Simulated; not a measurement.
In plane-wave PAW LDA, ZnRh in the CsCl type structure (Pm-3m) relaxes to a = 2.945 Å. Against the elements it lies at -0.38 eV/atom, with no fitted shifts.

Electronic character: metallic (no gap).

The bulk modulus is 219 GPa. The relaxed-ion elastic constants in GPa are C11 = 286, C12 = 186, C44 = 127. The elastic constants imply a Debye temperature near 403 K. The highest mode at Γ lies at 29.8 meV.

The first step of the workflow began from a Materials Project structure, measured or hypothetical; the Crystallography Open Database copy checked does not list it. With Zn and Rh taken as one species the cell has the higher symmetry Im-3m, so it may be an ordered model of a mixed-site phase. Its standing as an ambient phase is unchecked. The LDA relaxation kept the symmetry of its start; of distortions, only those at the zone centre were tested. The run is not spin-polarised. As this level gives no gap, shear constants depend on the k-mesh and smearing (Fermi–Dirac, 0.1 eV here). The references are the lowest solids computed at this level, not always the standard phases. Spin–orbit coupling is left out wherever it is not named.

Potentials: the later of the program's two PAW sets.
